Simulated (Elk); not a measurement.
An Elk run on VPt with settings drawn from a wide range, so not all are converged; totals and levels move with the basis, and no second program has checked them. The calculation used DFT, AM05, all-electron APW+lo, Dirac cores, scalar-relativistic bands (Elk 11.2.3 with local patches). Elk's input is in atomic units.

Command: `OMP_NUM_THREADS=1 elk` The run took 0.02 s on 1 thread of Arm Neoverse V2, with other jobs on the host, peak memory 0.03 GiB.

```
tasks
  0
  110
  115
  15
  10

xctype
  30

rgkmax
  6

gmaxvr
  12

lmaxapw
  9

lmaxo
  6

lmaxi
  4

nrmtscf
  1

nempty
  4

epspot
  1e-07

epsengy
  1e-05

maxscl
  60

swidth
  0.0005

stype
  3

lradstp
  4

mixtype
  3

hmaxvr
  4

reducebf
  0.5

spinpol
  .true.

tforce
  .false.

autolinengy
  .true.

sppath
  './'

avec
  5.02226073682 0.00000000000 0.00000000000
  0.00000000000 5.02226073682 0.00000000000
  0.00000000000 0.00000000000 7.23304227865

atoms
  2
  'V.in'
  1
  0.500000000000 0.500000000000 0.500000000000   0.000 0.000 -0.500
  'Pt.in'
  1
  0.000000000000 0.000000000000 0.000000000000   0.000 0.000 0.000

ngridk
  8 8 6

wplot
  120 100 1
  -0.55 0.3
```

Muffin-tin radii in the species files: Pt 1.99, V 1.71 bohr.

The cell comes from COD entry 1538690, which wasn't checked; take it as a given geometry. The listed cell was then made from it by scaling, straining or moving an atom.

**Question.** What does the run give?

**Answer.** It refused before any iteration.
```
Error(init0): requested spin-polarised run with spin-unpolarised
 exchange-correlation functional
```
